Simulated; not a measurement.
Eu:
```
CELL_PARAMETERS angstrom
      3.79653     0.00000     0.00000
     -1.89826     3.28789     0.00000
      0.00000     0.00000     6.09851
ATOMIC_POSITIONS crystal
  Eu 0.66667 0.33333 0.25000
  Eu 0.33333 0.66667 0.75000
```
The run started spin-polarised and ended ferromagnetic.

Relaxed with PBEsol. Special points in fractions of this cell's reciprocal vectors: Γ (0.000, 0.000, 0.000); M (0.500, 0.000, 0.000); K (0.333, 0.333, 0.000); A (0.000, 0.000, 0.500); L (0.500, 0.000, 0.500); H (0.333, 0.333, 0.500).

List the band energies nearest the Fermi level at these points for DFT-PBEsol with PAW potentials.

In eV from the Fermi level; about four levels below and three above (degenerate sets whole), none deeper than 8.9 eV; points with the same levels are listed once.

| k | below | above |
|---|---|---|
| Γ ↑ | -0.38 -0.38 -0.33 -0.32 | 0.99 1.82 1.82 |
| M ↑ | -0.35 -0.34 -0.33 -0.29 | 0.19 1.43 1.57 |
| K ↑ | -0.34 -0.34 -0.28 -0.21 | 1.15 1.15 2.37 |
| A ↑ | -0.35 -0.35 -0.35 -0.35 -0.33 -0.33 | 0.99 0.99 1.75 1.75 1.75 1.75 |
| L ↑ | -0.36 -0.36 -0.34 -0.34 | 0.17 0.17 1.59 1.59 |
| H ↑ | -0.34 -0.34 -0.02 -0.02 | 0.01 0.01 0.61 0.61 |
| Γ ↓ | -3.50 -0.88 | 2.03 2.91 2.91 |
| M ↓ | -0.54 -0.19 | 0.18 1.30 2.46 |
| K ↓ | – | 0.24 0.68 0.68 |
| A ↓ | -2.10 -2.10 | 1.92 1.92 2.92 2.92 2.92 2.92 |
| L ↓ | -0.65 -0.65 | 1.18 1.18 2.47 2.47 |
| H ↓ | – | 0.61 0.61 0.69 0.69 |

Space group P6_3/mmc. The first step of the workflow began from a Materials Project structure, measured or hypothetical; the Crystallography Open Database copy checked does not list it. It is not the phase usual at ambient conditions (space group No. 229). Symmetry was held in the PBEsol relaxation; its stability against distortions is not shown here. The final state is ferromagnetic, chosen from 5 collinear starts compared on coarse meshes (ties went to the first, and starts can fall back to one state), not a proven ground state. Caveat: open 4f shells can settle in a state that is not the lowest. No Hubbard U is applied. Spin–orbit coupling is left out wherever it is not named.

Potentials: the later of the program's two PAW sets.
